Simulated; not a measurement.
Polymorphs of MgF2, each relaxed with plane-wave PAW PBEsol:

A: rutile (P4_2/mnm)
a = b = 4.639 Å, c = 3.062 Å, α = β = γ = 90.00°

```json
[
 {"atom": "Mg", "site": "2a", "symmetry": "m.mm", "x": "0.0000", "y": "0.0000", "z": "0.0000"},
 {"atom": "F", "site": "4f", "symmetry": "m.2m", "x": "0.3034", "y": "0.3034", "z": "0.0000"}
]
```

B: Pa-3
a = b = c = 4.954 Å, α = β = γ = 90.00°

| atom | site | symmetry | x | y | z |
|---|---|---|---|---|---|
| Mg | 4a | .-3. | 0.0000 | 0.0000 | 0.0000 |
| F | 8c | .3. | 0.3401 | 0.3401 | 0.3401 |

Question: Put the candidates in order of energy per atom at 0 K, lowest first, for PBEsol.

Answer: A (+0 meV/atom), B (+53 meV/atom)

Question: Give each one's gap.

Answer: A 6.89 eV; B 6.82 eV.

Not the usual ambient phase: B. All cells were relaxed under the symmetry of their starts (and spin orders); stability against distortions was not tested throughout.

Energies hold the estimated change up to a 700 eV cutoff; steps of a few meV lie near the error of the meshes.

Potentials: the later of the program's two PAW sets.
